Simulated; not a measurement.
The relaxed structure here is a generated cell of Hf: the first start was made by placing the elements on the sites of a structure type, and the end was not matched to a known phase here, so it may be hypothetical. Known forms of Hf include space group No. 194.

One stationary structure of Hf. The numbers are results of PBE (plane waves to 420 eV, PAW, scalar-relativistic), not measurements.

```xyz
2
Lattice="0.0000 2.6705 5.3926 1.5995 0.0000 5.3926 1.5995 2.6705 0.0000" Properties=species:S:1:pos:R:3 pbc="T T T"
Hf     1.5995     2.6705     1.4652
Hf     1.5995     2.6705     9.3200
```

### Question
Determine the symmetry and give the standard cell with its independent sites.

### Answer
Space group Fmmm (No. 69); a = 3.1990 Å, b = 5.3410 Å, c = 10.7852 Å, α = 90.00°, β = 90.00°, γ = 90.00°

```csv
atom,site,symmetry,x,y,z
Hf,8i,mm2,0.0000,0.0000,0.1359
```

### Question
Give the shortest distances between elements (the closest pairs, up to four, under 3.6 Å).

### Answer
Hf–Hf 2.93 Å.

```yaml
volume_per_atom: 23.03 Å³
density: 12.87 g/cm³
band_gap: no gap (metallic)
Density of states at the Fermi level: about 1.4 states/eV/atom (0.05 eV Fermi–Dirac broadening, 17×17×17 k-mesh)
```

No spin polarisation in the result.

The run could not lose the symmetry of its start: the end is stationary, and may be a saddle point rather than a minimum.
